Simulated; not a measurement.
## B6P: computed property card

B$_{6}$P:
```xyz
14
Lattice="2.9896 1.7261 3.9429 -2.9896 1.7261 3.9429 0.0000 -3.4521 3.9429" Properties=species:S:1:pos:R:3 pbc="T T T"
B     -1.5953     0.9211     4.2792
B      1.5953    -0.9211     7.5494
B      0.0000    -1.8421     4.2792
B      0.0000     1.8421     7.5494
B      1.5953     0.9211     4.2792
B     -1.5953    -0.9211     7.5494
B     -0.9381     0.5416     1.3883
B      0.9381    -0.5416    10.4403
B      0.0000    -1.0833     1.3883
B      0.0000     1.0833    10.4403
B      0.9381     0.5416     1.3883
B     -0.9381    -0.5416    10.4403
P      0.0000     0.0000     4.7922
P      0.0000     0.0000     7.0364
```

Space group R-3m (No. 166); conventional cell a = b = 5.9793 Å, c = 11.8286 Å, α = β = 90.00°, γ = 120.00°.

Method: the unnamed program at the r²SCAN level (PAW). The cell and atoms are relaxed at this level. Other levels are named where they apply.

### Cell and energy

```yaml
volume_per_atom: 8.72 Å³
density: 2.61 g/cm³
Formation energy from the elements (no fitted shifts): -0.33 eV/atom
```

### Electronic structure

```yaml
band_gap: 2.67 eV (indirect)
valence_band_maximum: at T
conduction_band_minimum: at L (3 equivalent valleys)
smallest_direct_gap_on_the_standard_path: 2.74 eV
electron_effective_mass: 0.19, 0.52, 1.0 mₑ (principal values)
hole_effective_mass: 0.32, 1.0, 1.0 mₑ (principal values)
HSE06 gap on the r²SCAN cell: 3.22 eV
```

### Mechanics

```yaml
Bulk modulus (Birch–Murnaghan fit): 2060 kbar
Pressure derivative B′: 3.7
Elastic constants (relaxed ions, GPa): C11 = 494, C12 = 86.4, C13 = 70.1, C14 = -7.9, C33 = 428, C44 = 209
mechanical_stability: stable (all eigenvalues of C positive)
hill_bulk_and_shear_moduli: 207 and 203 GPa
Young's modulus: 460 GPa
Poisson's ratio: 0.13
debye_temperature_from_the_elastic_constants: 1400 K
```

### Dielectric response

```yaml
Electronic dielectric constant ε∞ (DFPT): 7.30 (xx = yy), 7.27 (zz)
Static dielectric constant ε0 (ions relaxed, cell fixed): 7.46 (xx = yy), 7.74 (zz)
Born charges (a third of the trace): B -0.22 to -0.08, P +0.91 e
```

### Phonons

```yaml
Highest zone-centre frequency (without LO–TO term): 1061 cm⁻¹
zone_centre_stability: no imaginary mode at Γ
dynamical_stability_on_the_path: stable (no imaginary branch)
zero_point_energy: 127.9 meV/atom
Vibrational entropy at 300 K: 6.3 J/(K·mol of atoms)
```

### Charges

```yaml
bader_charges: B +0.12 to +0.14, P -0.81 e
```

The first step of the workflow began from a Materials Project structure, measured or hypothetical; the Crystallography Open Database copy checked does not list it. Its standing as an ambient phase is unchecked. The cell was relaxed with r²SCAN under the symmetry of its start. The references are the lowest solids computed at this level, not always the standard phases.

Potentials: the earlier of the program's two PAW sets.
